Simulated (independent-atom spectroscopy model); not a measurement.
X-ray reflectivity of WO₃ / Be / Si

Simulated: specular X-ray reflectivity by Parratt recursion with Névot-Croce roughness and Henke factors; no beam divergence or background; θ is the grazing angle of incidence, not 2θ. Photon energy 8047.8 eV; layers from the top.

| layer | density (g/cm³) | thickness (nm) | roughness of its top (nm) |
| --- | --- | --- | --- |
| WO₃ | 6.66 | 8.98 | 0.69 |
| Be | 1.66 | 13.9 | 0.83 |
| Si | 2.33 | substrate | 0.88 |

(θ (°), log₁₀ R): (0.090, -0.02), (0.130, -0.03), (0.170, -0.04), (0.210, -0.07), (0.250, -0.14), (0.290, -0.21), (0.330, -0.36), (0.370, -0.58), (0.410, -0.79), (0.450, -1.03), (0.490, -1.39), (0.530, -2.01), (0.570, -2.94), (0.610, -2.82), (0.650, -2.61), (0.690, -2.53), (0.730, -2.43), (0.770, -2.37), (0.810, -2.42), (0.850, -2.61), (0.890, -2.90), (0.930, -3.24), (0.970, -3.52), (1.010, -3.86), (1.050, -4.34), (1.090, -4.17), (1.130, -3.79), (1.170, -3.65), (1.210, -3.67), (1.250, -3.77), (1.290, -3.89), (1.330, -3.99), (1.370, -4.14), (1.410, -4.41), (1.450, -4.84), (1.490, -5.25), (1.530, -5.18), (1.570, -5.06), (1.610, -5.03), (1.650, -5.00), (1.690, -4.96), (1.730, -4.96), (1.770, -5.06), (1.810, -5.24), (1.850, -5.48), (1.890, -5.70), (1.930, -5.89), (1.970, -6.11), (2.010, -6.31), (2.050, -6.31)

The reflectivity stays below one half from 0.33° on. Away from its ends the grid shows 3 minima deeper than 0.02 in log₁₀ R, and log₁₀ R is -6.3 at 2.05°.
